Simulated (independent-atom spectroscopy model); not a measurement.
# X-ray reflectivity of Au / Si

Model calculation of the specular X-ray reflectivity by Parratt recursion with Névot-Croce roughness and Henke factors; no beam divergence or background; θ is the grazing angle of incidence, not 2θ. Photon energy 10000 eV; layers from the top.

```
layer  density (g/cm³)  thickness (nm)  roughness of its top (nm)
   Au            17.16            4.98                       0.36
   Si             2.33       substrate                       0.71
```

(θ (°), log₁₀ R): (0.100, -0.02), (0.150, -0.03), (0.200, -0.07), (0.250, -0.12), (0.300, -0.19), (0.350, -0.28), (0.400, -0.40), (0.450, -0.55), (0.500, -0.74), (0.550, -0.96), (0.600, -1.23), (0.650, -1.55), (0.700, -1.94), (0.750, -2.42), (0.800, -2.92), (0.850, -3.06), (0.900, -2.87), (0.950, -2.73), (1.000, -2.67), (1.050, -2.68), (1.100, -2.74), (1.150, -2.84), (1.200, -2.97), (1.250, -3.14), (1.300, -3.33), (1.350, -3.54), (1.400, -3.75), (1.450, -3.90), (1.500, -3.99), (1.550, -4.01), (1.600, -4.02), (1.650, -4.03), (1.700, -4.05), (1.750, -4.10), (1.800, -4.17), (1.850, -4.26), (1.900, -4.36), (1.950, -4.47), (2.000, -4.59), (2.050, -4.69), (2.100, -4.79), (2.150, -4.88), (2.200, -4.95), (2.250, -5.02), (2.300, -5.08), (2.350, -5.15), (2.400, -5.22), (2.450, -5.29), (2.500, -5.37), (2.550, -5.45)

The reflectivity stays below one half from 0.4° on. Away from its ends the grid shows 1 minimum deeper than 0.02 in log₁₀ R, and log₁₀ R is -5.4 at 2.55°.
